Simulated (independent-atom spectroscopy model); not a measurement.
## SrMgFeO₃: ion backscattering

Material: SrMgFeO₃, density 4.641 g/cm³ (from a DFT-relaxed cell). Simulated ion backscattering from a thin film (Rutherford cross sections with L'Ecuyer screening, mean atomic weights, no energy loss or resonances); ideal resolution, and atoms about as light as the ion give no peak.

Conditions: 2 MeV ⁴He ions, scattering angle 150°.

```
energy (keV)  assignment  relative intensity  kinematic factor  cross section (b/sr)
         770           O                12.0            0.3848                0.0850
        1075          Mg                 9.6            0.5376                 0.204
        1530          Fe                46.7            0.7649                 0.993
        1686          Sr               100.0            0.8431                  2.13
```

Task: How do the shares of the listed intensity compare with the atomic fractions?

Result: Sr: 59.4 % of the intensity, 16.7 % of the atoms; Fe: 27.7 % of the intensity, 16.7 % of the atoms; O: 7.1 % of the intensity, 50.0 % of the atoms; Mg: 5.7 % of the intensity, 16.7 % of the atoms. The Rutherford cross section grows roughly as Z².
